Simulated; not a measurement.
SiMo3 (A15 (Cr3Si type), Pm-3n), a = b = c = 4.8599 Å, α = β = γ = 90.00°.

Relaxed with PBEsol.

Decompose the optical modes at the zone centre into irreducible representations, and say which are infrared and Raman allowed.

Point group m-3m: Γ_opt = A2g + Eg + T1g + 2T1u + T2g + 2T2u. Infrared: T1u. Raman: Eg, T2g.

Assign frequencies (DFPT, the unnamed program at the PBEsol level (PAW)).

T1u 146, T2u 193, T1g 203, T2g 217, A2g 289, Eg 303, T1u 317, T2u 340 cm⁻¹.

Symmetry was held in the PBEsol relaxation; of distortions, only those at the zone centre were tested. The run is not spin-polarised. As this level gives no gap, phonon frequencies hold no LO–TO term and depend on the k-mesh and smearing (Fermi–Dirac, 0.1 eV here).

Potentials: the later of the program's two PAW sets.
